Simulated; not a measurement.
A plane-wave run on LuP

input.yaml

```yaml
crystal:
  lattice:
    - [0.0, 3.538513, 0.0]
    - [3.538513, 0.0, 0.0]
    - [1.769256, 1.769256, -6.05538]
  atoms:
    - { symbol: Lu, position: [0.0, 0.0, 0.0] }
    - { symbol: Lu, position: [0.75, 0.25, 0.5] }
    - { symbol: P, position: [0.5, 0.5, 0.0] }
    - { symbol: P, position: [0.25, 0.75, 0.5] }
  symmetry: { tolerance: 0.0003 }
kpoints:
  mp_grid: { grid: [10, 10, 10], shift: [0, 0, 0] }
  band_path:
    path:
      - [0.0, 0.0, 0.0]
      - [0.5, 0.5, 0.5]
      - [0.5, 0.5, 0.25]
      - [0.0, 0.5, 0.0]
      - [0.0, 0.0, 0.0]
      - [0.0, 0.0, -0.5]
      - [0.0, 0.45731564, -0.27134218]
      - [0.0, 0.54268436, 0.27134218]
      - [0.0, 0.0, 0.0]
      - [0.5, 0.5, 0.5]
      - [0.45731564, 0.54268436, 0.5]
    npoints: 6
magnetization:
  spin_polarized: false
scf:
  occupations: { method: fermi_dirac }
  lower_state_search: "off"
  max_iter: 200
hamiltonian:
  pseudopotentials: { kind: paw }
  xc: r2scan
basis:
  ecutwfc: 500
  fft_grid_basis: typed
output:
  forces: true
  stress: true
  eigenvalues: true
  bader: true
  populations: true
  elf: true
  write_potential: true
  volumetric_format: npy
  dos:
    e_range: [-12, 8]
    de: 0.05
    projected: { site_lists: { Lu: [Lu], P: [P] } }
checkpoint:
  read: saved_state
```

The saved state is an earlier solution for the same cell, perhaps on another mesh. 

Parts of the output:

```
Lu: projections on atomic orbitals take those of the free atom [Kr 4d10] 4f14 5s2 5p6 5d1 6s2, of charge +0.00 (hamiltonian.pseudopotentials.projection_atoms); the dataset's partial waves leave at most 5.1e-5 of an orbital's norm unspanned inside its sphere
Pseudopotentials: kind: paw
Pseudopotential: Lu, paw, valence charge 25, recommended cutoff 500 eV (meta_gga), Lu.paw
Pseudopotential: P, paw, valence charge 5, recommended cutoff 500 eV (meta_gga), P.paw
Functional definition: r2SCAN
  exchange = r2scan_x(k0 = k0, k1 = k1, a1 = a1)
  correlation = r2scan_c
Crystal: 4 atoms, lattice volume = 75.820 Å³
Basis set: ecut = 500 eV, 1915 PW (Γ), exchange–correlation on 108×108×192 points (64 copies of the dense FFT grid, shifted against one another)
Bands: 36, of which v1, the nominal top of the filled ones, is band 30 counted from 1 (29 counted from 0)
Symmetry: 16 space group operations
Space group: I41/amd (ITA 141), of the structure as read, at distance tolerance 1.3e-3 Å
k-points: 102 of 1000
Initial density: read from a saved state, or passed on in memory by an earlier SCF of this step, an earlier step, the calling program or the single point that the run made first
Functional: x = r2scan, c = r2scan; τ floored in thin density (d = 2e-4 eV/Å³)
Free energy (F): -31009.2115 eV
Harris-Foulkes:  -31009.2115 eV  (|F-HF|=2.27e-8)
Internal energy: -31009.1788 eV  (E = F + TS)
E sigma→0 (E₀):  -31009.1952 eV
Entropy (-TS):   -0.0327 eV (-8.168 meV/atom)
Fermi energy:    14.8105 eV
--- Per-component energies (eV) ---
  E_band       = 107.9476
  E_kinetic    = 1003.4792
  E_local      = -13992.8113  (includes V_loc(G=0)·N_el)
  E_nonlocal   = 1205.7916
  E_hartree    = 5938.4001
  E_xc         = -555.8391
  E_vxc        = -728.5916  (∫ρ·V_xc dr)
  E_paw        = -15920.5117  (= ΣΔE_a)
  E_vpaw       = 705.0836  (= ΣTr[D̂ρ^β])
  E_aug_tail   = 0.0000  (compensation charges beyond the density's cutoff)
  E_vtau       = 38.1955  (kinetic-family band-sum trace: ∫τ·v_τ [+ j·A + Jᵃ·Aᵃ] dr)
  E_ewald      = -8688.8610
  E_core_change = 1.1734  (= ΣΔE_core)
  E_smearing   = -0.0327  (= −TS)
--- Stress (GPa, compression-positive) ---
       31.8650       0.0000       0.0000
        0.0000      31.8650       0.0000
        0.0000       0.0000       1.4155
  P = ⅓ Tr σ = 21.7152 GPa (217.152 kbar)
```

Origin: a known structure type with other elements, at an estimated volume, so it need not be a known compound. Caveats: atoms or cell far from equilibrium.

Run time: the run behind this (4 atoms in its input) needed 96 s of wall time on one thread (processor not recorded). The program was a development build.
